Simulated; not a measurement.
CaSi$_{2}$:
Space group P-3m1 (No. 164); a = 3.8709 Å, b = 3.8709 Å, c = 4.8133 Å, α = 90.00°, β = 90.00°, γ = 120.00°

| atom | site | symmetry | x | y | z |
|---|---|---|---|---|---|
| Ca | 1a | -3m. | 0.0000 | 0.0000 | 0.0000 |
| Si | 2d | 3m. | 0.3333 | 0.6667 | 0.4136 |

Relaxed at zero pressure with the unnamed program at the PBEsol level (PAW).

Task: The volume is lowered by 9 % and shape and atoms relax at that volume. What pressure results, and how do the axes share the change?

Result: 5.8 GPa; a -0.9 %, b -0.9 %, c -7.3 %; the energy rises by 34 meV/atom.

Task: Give the new structure.

Result: 
Space group P-3m1 (No. 164); a = b = 3.834 Å, c = 4.464 Å, α = β = 90.00°, γ = 120.00°

```
atom  site  symmetry       x       y       z
----  ----  --------  ------  ------  ------
Ca      1a      -3m.  0.0000  0.0000  0.0000
Si      2d       3m.  0.3333  0.6667  0.4184
```

The phase is kept; no other phase was compared at this pressure.

The workflow started from an entry of the Crystallography Open Database (COD). Whether it is the stable phase at ambient conditions was not checked. The PBEsol relaxation kept the symmetry of its start; whether a distortion lowers the energy is not shown.

Potentials: the later of the program's two PAW sets.
